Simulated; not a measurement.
VCu$_{3}$S$_{4}$:
Space group P-43m (No. 215); a = 5.2431 Å, b = 5.2431 Å, c = 5.2431 Å, α = 90.00°, β = 90.00°, γ = 90.00°

```csv
atom,site,symmetry,x,y,z
V,1a,-43m,0.0000,0.0000,0.0000
Cu,3d,-42.m,0.0000,0.0000,0.5000
S,4e,.3m,0.2410,0.2410,0.2410
```

Relaxed with LDA.

Decompose the optical modes at the zone centre into irreducible representations, and say which are infrared and Raman allowed.

Point group -43m: Γ_opt = A1 + E + 2T1 + 4T2. Infrared: T2. Raman: A1, E, T2.

Assign frequencies (DFPT, DFT-LDA with PAW potentials; without the LO–TO term).

T1 99, T2 174, T2 228, T1 295, T2 311, E 327, A1 395, T2 460 cm⁻¹.

The workflow started from a Materials Project entry (that database holds measured and hypothetical structures alike); the Crystallography Open Database files this formula in space group No. 215, but the cells were not matched. Whether it is the stable phase at ambient conditions was not checked. The cell was relaxed with LDA under the symmetry of its start; phonons on a q-mesh show no instability. The run is not spin-polarised.

Potentials: the later of the program's two PAW sets.
